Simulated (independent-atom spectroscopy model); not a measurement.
X-ray reflectivity of B₄C / CoSi₂ / Ni / Si

Simulated: specular X-ray reflectivity by Parratt recursion with Névot-Croce roughness and Henke factors; no beam divergence or background; θ is the grazing angle of incidence, not 2θ. Photon energy 17479.3 eV; layers from the top.

```csv
layer,density (g/cm³),thickness (nm),roughness of its top (nm)
B₄C,2.15,7.76,0.19
CoSi₂,4.36,19.5,0.35
Ni,7.7,12.6,0.12
Si,2.33,substrate,0.27
```

| θ (°) | log₁₀ R |
| --- | --- |
| 0.06 | 0.00 |
| 0.07 | 0.00 |
| 0.08 | 0.00 |
| 0.09 | 0.00 |
| 0.1 | -0.01 |
| 0.11 | -0.01 |
| 0.12 | -0.02 |
| 0.13 | -0.05 |
| 0.14 | -0.12 |
| 0.15 | -0.32 |
| 0.16 | -0.32 |
| 0.17 | -0.28 |
| 0.18 | -0.32 |
| 0.19 | -0.43 |
| 0.2 | -0.68 |
| 0.21 | -1.17 |
| 0.22 | -1.41 |
| 0.23 | -1.48 |
| 0.24 | -1.98 |
| 0.25 | -2.34 |
| 0.26 | -1.64 |
| 0.27 | -1.48 |
| 0.28 | -1.65 |
| 0.29 | -2.13 |
| 0.3 | -2.18 |
| 0.31 | -1.82 |
| 0.32 | -1.74 |
| 0.33 | -1.91 |
| 0.34 | -2.38 |
| 0.35 | -3.48 |
| 0.36 | -3.50 |
| 0.37 | -3.17 |
| 0.38 | -3.38 |
| 0.39 | -3.26 |
| 0.4 | -2.88 |
| 0.41 | -2.72 |
| 0.42 | -2.71 |
| 0.43 | -2.65 |
| 0.44 | -2.53 |
| 0.45 | -2.48 |
| 0.46 | -2.59 |
| 0.47 | -2.94 |
| 0.48 | -3.70 |
| 0.49 | -3.64 |
| 0.5 | -3.22 |
| 0.51 | -3.25 |
| 0.52 | -3.76 |
| 0.53 | -3.97 |
| 0.54 | -3.23 |
| 0.55 | -2.96 |
| 0.56 | -2.97 |
| 0.57 | -3.22 |
| 0.58 | -3.60 |
| 0.59 | -3.46 |
| 0.6 | -3.17 |
| 0.61 | -3.10 |
| 0.62 | -3.23 |
| 0.63 | -3.54 |
| 0.64 | -3.98 |
| 0.65 | -4.28 |

The reflectivity stays below one half from 0.18° on. Away from its ends the grid shows 8 minima deeper than 0.02 in log₁₀ R, and log₁₀ R is -4.3 at 0.65°.
